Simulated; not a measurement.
Ti$_{2}$N:
Space group I4₁/amd, origin choice 1 (No. 141); a = 4.128 Å, b = 4.128 Å, c = 8.855 Å, α = 90.00°, β = 90.00°, γ = 90.00°

```csv
atom,site,symmetry,x,y,z
Ti,8e,2mm.,0.0000,0.0000,0.2689
N,4b,-4m2,0.0000,0.0000,0.5000
```
(The calculation used a cell of 6 atoms; values per cell refer to that cell.)

Relaxed at zero pressure with r²SCAN in a plane-wave PAW code.

Task: The volume is lowered by 6 % and shape and atoms relax at that volume. What pressure results, and how do the axes share the change?

Result: 13.3 GPa; a -1.7 %, b -1.7 %, c -2.7 %; the energy rises by 30 meV/atom.

Task: Give the new structure.

Result: 
Space group I4₁/amd, origin choice 1 (No. 141); a = b = 4.0579 Å, c = 8.6147 Å, α = β = γ = 90.00°

```
atom  site  symmetry       x       y       z
----  ----  --------  ------  ------  ------
Ti      8e      2mm.  0.0000  0.0000  0.2655
N       4b      -4m2  0.0000  0.0000  0.5000
```

The phase is kept; no other phase was compared at this pressure.

Space group I4_1/amd (anti-anatase). The workflow started from an entry of the Crystallography Open Database (COD), which files this formula under 2 space groups. Its standing as an ambient phase is unchecked. The r²SCAN relaxation kept the symmetry of its start; its stability against distortions is not shown here. No spin polarisation was allowed.

Potentials: the later of the program's two PAW sets.
